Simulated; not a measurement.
# Formation energy of AcCrGe (BaPtSb-type structure)

The computed numbers are results of LDA, scalar-relativistic (collinear spin) in a plane-wave PAW code at 600 eV, 8×8×8 k-mesh, Gaussian smearing of 0.05 eV; PAW files: the program's generated set soft_2.

The cell came from substitution into a structure type; whether the compound takes it is for experiment to say.

The structure is hexagonal, space group P-6m2 (No. 187). Conventional cell: a = 4.323 Å, b = 4.323 Å, c = 4.424 Å, α = 90.00°, β = 90.00°, γ = 120.00°. Ac (site symmetry -6m2) has 6 Cr at 3.33 Å and 6 Ge at 3.33 Å as nearest neighbours. Cr (site symmetry -6m2) has 3 Ge at 2.50 Å as nearest neighbours. Ge (site symmetry -6m2) has 3 Cr at 2.50 Å as nearest neighbours. (Shells end 15 % past the nearest neighbour.)

The elements were computed in their standard states with the same datasets, cutoff and functional (metals past bismuth relaxed, though not below 94.5 % of their measured volumes, the rest of the way estimated from pressure and bulk modulus). The compound's run is ferromagnetic, with site spin moments Cr 2.94; Ge -0.05 μB. Absolute energies hang on the potentials; compare differences alone.

Energy of the relaxed cell (3 atoms, smearing extrapolated to zero): -23215.128 eV. Elements, in eV/atom: Ac -15676.210, Cr -3323.070, Ge -4215.721.

Task: What is the formation energy?

Result: [-23215.128 − (1 × -15676.210 + 1 × -3323.070 + 1 × -4215.721)] / 3 = -0.04 eV/atom, or -4 kJ per mole of atoms.

The value is for 0 K, without zero-point energy. A negative value shows stability against the elements alone, not against other compounds or structures.

For elements this heavy, spin–orbit coupling would shift levels and gaps; it isn't included here. The run wasn't fully tested for a lower electronic state. Site moments are of spin, integrated over atomic spheres. No antiparallel order was tried.

Timing: the run behind this (3 atoms in its input, 2 SCF iterations) needed 76 s of wall time on 4 threads (processor not recorded). The program was a development build.
